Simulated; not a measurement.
Question: La2SeO2 in space group P-3m1 (No. 164; La on 2d, Se on 1a, O on 2d) is relaxed with PBE in a plane-wave PAW code. What lattice parameters of the conventional cell result?

Answer: a = 4.101 Å, c = 7.187 Å.

Question: Give the free coordinates with the occupied sites.

Answer: In one choice of origin and axes:

| atom | site | symmetry | x | y | z |
|---|---|---|---|---|---|
| La | 2d | 3m. | 0.3333 | 0.6667 | 0.2885 |
| Se | 1a | -3m. | 0.0000 | 0.0000 | 0.0000 |
| O | 2d | 3m. | 0.6667 | 0.3333 | 0.3761 |

Question: Is it a metal or does it have a gap at this level?

Answer: A gap of 2.41 eV, indirect.

The first step of the workflow began from a Materials Project structure, measured or hypothetical; the Crystallography Open Database files this formula in space group No. 164, but the cells were not matched. Its standing as an ambient phase is unchecked. The PBE relaxation kept the symmetry of its start; its stability against distortions is not shown here. Spin–orbit coupling is left out wherever it is not named.

Potentials: the later of the program's two PAW sets.
